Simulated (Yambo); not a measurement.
BSE-type run in Yambo on GeS₂ (space group P4_2/nmc, No. 137), at zero momentum.

Quantum ESPRESSO step (PBE, PseudoDojo standard norm-conserving files, scalar-relativistic):
```
&CONTROL
  calculation = 'nscf'
  pseudo_dir = './pseudo'
  outdir = './out'
/
&SYSTEM
  ibrav = 0
  nat = 6
  ntyp = 2
  ecutwfc = 78.0
  ecutrho = 312.0
  occupations = 'fixed'
  force_symmorphic = .true.
  nbnd = 81
/
&ELECTRONS
  conv_thr = 6.000000000000001e-09
  diago_full_acc = .true.
  diago_thr_init = 1e-08
/
ATOMIC_SPECIES
S 32.0600 S.upf
Ge 72.6300 Ge.upf
CELL_PARAMETERS angstrom
  3.488273028000   0.000000000000   0.000000000000
  0.000000000000   3.488273028000   0.000000000000
  0.000000000000   0.000000000000  10.826002023000
ATOMIC_POSITIONS crystal
S   0.000000000000   0.500000000000   0.868486405400
S   0.000000000000   0.500000000000   0.368486405400
S   0.500000000000   0.000000000000   0.631513594600
S   0.500000000000   0.000000000000   0.131513594600
Ge   0.000000000000   0.000000000000   0.500000000000
Ge   0.500000000000   0.500000000000   0.000000000000
K_POINTS automatic
6 6 2 0 0 0
```

Yambo input:
```
rim_cut
optics
bse
bss
dipoles
em1s
RandQpts= 1000000
RandGvec= 1 Ry
FFTGvecs= 40 Ry
Chimod= "HARTREE"
BSKmod= "SEX"
BSEmod= "resonant"
BSSmod= "hs"
BSENGexx= 15 Ry
BSENGBlk= 3 Ry
% KfnQP_E
 1.264 | 1.0 | 1.0 |
%
% BSEQptR
 1 | 1 |
%
% BSEBands
 16 | 37 |
%
% BEnRange
 0.0 | 9.7 | eV
%
% BDmRange
 0.15 | 0.15 | eV
%
BEnSteps= 194
% BLongDir
 0.0 | 0.0 | 1.0 |
%
BSHayTrs= -0.02
BSSNEig= 24
WRbsWF
% BndsRnXs
 1 | 76 |
%
NGsBlkXs= 3 Ry
% LongDrXs
 1.0 | 1.0 | 1.0 |
%
```

From the report:

The dimension is k points × valence × conduction bands = 72 × 11 × 11 = 8712.
```
  [SLEPC] Approach                          : Krylov-Schur
  [SLEPC] Number of requested eigenvalues   :  24
  [SLEPC] Number of eigenvalues        [NEV]:  24
   [K] Dimension                                    :   8712
   [K] Bands                                        :   16   37
   [K] Exchange res                                 : yes
   [K] Correlation res                              : yes
   [K] W interaction is bare                        : no
   [K] RL vectors exchange                          :   849
   [K] RL vectors correlation                       :   83
   [W] Matrix size                                  :   83
   [W] Bands                                        :    1   76
   [W] Coulomb Cutoff                               : none
   [W] Hxc Kernel                                   : HARTREE
```

Bands and orbitals come from the standard potentials; the scissor and the G0W0 gaps come from a run at the same geometry on the stringent ones, which hold whole semicore shells in the valence.

Spin-orbit coupling is not included.

Geometry relaxed with PBE+D3(BJ).

The structure is a Materials Project entry; no match was found in the copy of COD used, and its stability was not checked.
